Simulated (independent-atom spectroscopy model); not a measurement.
Calculated thin-foil intensities (RBEB ionisation, xraylib yields and rates) for an ideal detector. Only a fixed set of main lines is modelled (Kα, Kβ; from Sc Lℓ, Lη, Lα, Lβ1-4,6,15, Lγ1-3; from Gd Mα and Mβ, which are rough), and Siegbahn partners within 80 eV are merged at their weighted mean. Lines under 0.5 % are left out. Conditions: 200 keV beam, spectrum up to 10 keV.

Q: Every element of the compound shows at least one peak. Which elements are present, and in what ratio?

```
energy (keV)  relative intensity
       1.188                 8.2
       1.219                 3.5
       1.254               100.0
       1.487                79.7
       1.554                 1.1
       9.876                 6.9
```

In this model the signal per atom, relative to the largest, is 1.00 for the peak at 1.188, 0.763 for the peak at 1.254, 0.810 for the peak at 1.487.

A: Mg₁₆Al₁₂Ge. Assignments: 1.188 Ge Lα1,2, 1.219 Ge Lβ1, 1.254 Mg Kα1,2, 1.487 Al Kα1,2, 1.554 Al Kβ1,3, 9.876 Ge Kα1,2. Intensity over signal per atom gives Ge 8.2/1.00 ≈ 8.2, Mg 100.0/0.763 ≈ 130, Al 79.7/0.810 ≈ 98, in the ratio 1 : 16 : 12.
